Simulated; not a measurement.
Si:
```xyz
1
Lattice="2.4569 0.0000 0.0000 -1.2285 2.1278 0.0000 0.0000 0.0000 26.0000" Properties=species:S:1:pos:R:3 pbc="T T F"
Si     0.0000     0.0000    13.0000
```
Free-standing layer in the xy plane with vacuum along z and no interaction between images.

In-plane strain on the r²SCAN+D4-relaxed layer, atoms relaxed; plane-wave PAW r²SCAN+D4. Strained cells keep their symmetry and size, so buckling under compression is not allowed; words on stability below refer to the unstrained layer.

| strain x / y (%) | ΔE (meV/atom) | tension xx (N/m) | tension yy (N/m) | work function (eV) |
|---|---|---|---|---|
| -4 / -4 | 51.7 | -4.98 | -4.98 | 4.39 |
| -2 / -2 | 9.6 | -1.81 | -1.81 | 4.44 |
| -1 / 0 | 0.3 | -0.30 | -0.47 | 4.53 |
| 0 / 0 | 0.0 | 0.00 | 0.00 | 4.56 |
| 1 / 0 | 1.6 | 0.93 | 0.14 | 4.60 |
| 2 / 2 | 12.6 | 1.65 | 1.65 | 4.70 |
| 4 / 4 | 45.1 | 3.23 | 3.23 | 4.80 |

All rows use a 30×30 k-mesh with 0.05 eV Gaussian smearing, whose convergence was not checked for this metal. The two 1 % uniaxial rows are very uneven (tension xx 0.93 against -0.30 N/m), so no elastic constants or Poisson ratio should be read from them.

Space group P6/mmm (flat triangular-type). The layer was typed in or built on a layer type; whether it exists free-standing was not checked. It is flat by the symmetry kept. Symmetry was held in the r²SCAN+D4 relaxation; whether a distortion lowers the energy is not shown.

Potentials: the later of the program's two PAW sets.
